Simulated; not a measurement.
B6As in space group R-3m (No. 166; B on 18h, B on 18h, As on 6c) at seven volumes, DFT-PBEsol with PAW potentials, shape and atoms relaxed at each. One row is withheld.

```json
[
 {"V (Å³/atom)": "8.331", "P (GPa)": "21.00", "gap on the k-mesh (eV)": "2.58"},
 {"V (Å³/atom)": "8.606", "P (GPa)": "13.00", "gap on the k-mesh (eV)": "2.61"},
 {"V (Å³/atom)": "8.880", "P (GPa)": "6.05", "gap on the k-mesh (eV)": "2.62"},
 {"V (Å³/atom)": "9.155", "P (GPa)": "0.00", "gap on the k-mesh (eV)": "2.62"},
 {"V (Å³/atom)": "9.430", "P (GPa)": "-5.26", "gap on the k-mesh (eV)": "2.51"},
 {"V (Å³/atom)": "9.704", "P (GPa)": "-9.82", "gap on the k-mesh (eV)": "2.33"},
 {"V (Å³/atom)": "9.979", "P (GPa)": "?", "gap on the k-mesh (eV)": "?"}
]
```

**Question.** Fit the shown pressures and predict the withheld one.

**Answer.** P = (3/2)B₀(x^(7/2) − x^(5/2))[1 + (3/4)(B′ − 4)(x − 1)] with x = (V₀/V)^(2/3). Least squares on the six rows gives V₀ = 9.155 Å³/atom, B₀ = 188 GPa, B′ = 3.64. At V = 9.979, x = 0.9442 and P = -13.84 GPa. The run itself gave -13.77 GPa.

**Question.** Do the same for the gap.

**Answer.** A parabola in y = ln(V/V₀) gives E_g = 2.59 + (-2.5)y + (-30)y² eV; at y = 0.0862 that is 2.16 eV. The run gave 2.15 eV.

The workflow started from a Materials Project entry (that database holds measured and hypothetical structures alike); the Crystallography Open Database copy checked does not list it. Whether it is the stable phase at ambient conditions was not checked. The cell was relaxed with PBEsol under the symmetry of its start; phonons on a q-mesh show no instability. Spin–orbit coupling is left out wherever it is not named.

Potentials: the later of the program's two PAW sets.
